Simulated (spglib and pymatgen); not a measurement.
Total pair distribution g(r) of the ideal crystal, all pairs weighted alike, broadened by a Gaussian of σ = 0.08 Å:

```
r (Å) | g(r)
      1.8 |  0.00
      1.9 |  0.01
      2.0 | # 0.20
      2.1 | ###### 0.80
      2.2 | ###### 0.86
      2.3 | ############## 2.07
      2.4 | ############################## 4.29
      2.5 | ############## 1.99
      2.6 | # 0.19
      2.7 |  0.00
      2.8 |  0.00
      2.9 |  0.00
      3.0 |  0.00
      3.1 | # 0.16
      3.2 | ######### 1.32
      3.3 | ################ 2.32
      3.4 | ############ 1.72
      3.5 | ###################### 3.15
      3.6 | ##################### 2.96
      3.7 | ###### 0.85
      3.8 | ### 0.41
      3.9 | ###### 0.84
      4.0 | ########## 1.49
      4.1 | ######## 1.18
      4.2 | ## 0.22
      4.3 |  0.01
      4.4 |  0.00
      4.5 |  0.04
      4.6 | ### 0.50
      4.7 | ######### 1.33
      4.8 | ######## 1.12
      4.9 | ###### 0.83
      5.0 | ######## 1.19
      5.1 | ######## 1.21
      5.2 | ###### 0.82
      5.3 | #### 0.52
      5.4 | ####### 1.03
      5.5 | ############ 1.75
      5.6 | ################### 2.69
      5.7 | ############## 2.03
      5.8 | ##### 0.77
      5.9 | # 0.16
      6.0 | ## 0.27
```

Task: Pick the candidate that matches the pair distribution.
A. SiP2, Pa-3 (No. 205), a = b = c = 5.7207 Å, α = β = γ = 90.00°
B. MoP, P-6m2 (No. 187), a = b = 3.2348 Å, c = 3.1823 Å, α = β = 90.00°, γ = 120.00°
C. BaSi2, P-3m1 (No. 164), a = b = 4.0620 Å, c = 5.4091 Å, α = β = 90.00°, γ = 120.00°
D. Si2Mo, I4/mmm (No. 139), a = b = 3.2043 Å, c = 7.8162 Å, α = β = γ = 90.00°

Result: A, SiP2, Pa-3 (No. 205), a = b = c = 5.7207 Å, α = β = γ = 90.00°

Other candidates: BaSi2, DFT-relaxed, Materials Project mp-7655; Si2Mo, DFT-relaxed, Materials Project mp-2592; MoP, DFT-relaxed, Materials Project mp-219.

Structure: Materials Project mp-21065, relaxed with DFT. By spglib and pymatgen, symprec 0.01 Å.
